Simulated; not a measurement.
The relaxed structure here is a generated cell of GaP: the first start was made by placing the elements on the sites of a structure type, and the end was not matched to a known phase here, so it may be hypothetical. Known forms of GaP include space group No. 216.

The end point of a relaxation of GaP. Space group I4mm (No. 107). All values below come from PBE (plane waves to 420 eV, PAW, scalar-relativistic).

```xyz
2
Lattice="-1.7306 1.7306 3.0781 1.7306 -1.7306 3.0781 1.7306 1.7306 -3.0781" Properties=species:S:1:pos:R:3 pbc="T T T"
Ga     0.0000     0.0000     1.7126
P      0.0000     0.0000     5.4697
```

```json
{
 "volume_per_atom": "18.44 Å³",
 "band_gap": "zero (metallic)",
 "Density of states at the Fermi level": "about 0.41 states/eV/atom (0.05 eV Fermi–Dirac broadening, 19×19×19 k-mesh)",
 "shortest_distances": "Ga–P 2.40 Å; Ga–Ga 3.46 Å; P–P 3.46 Å",
 "k-mesh": "19×19×19"
}
```

Band energies at high-symmetry points (eV from the Fermi level; labels of this space group; no spin-orbit coupling), from −5 eV up to 4.0 eV:

```tsv
point	energies
Γ	-0.18 -0.10 -0.10 1.14
X	-3.83 -3.48 -1.41 2.28
P	-4.56 -4.56 -4.48 0.20
N	-1.87 0.74 1.73
M	-1.59 -1.59 0.06
S	-4.60 -0.33 2.98
S0	-4.60 -0.33 2.98
R	-4.73 -2.99 0.56
```

No spin polarisation in the result.

The run could not lose the symmetry of its start, so the end can be a saddle point.

It was reached from a disturbed copy of a P-6m2 (No. 187) cell (AFLOW prototype AB_hP2_187_d_a (B_h, as in WC)), against which it lies -0.20 eV/atom.
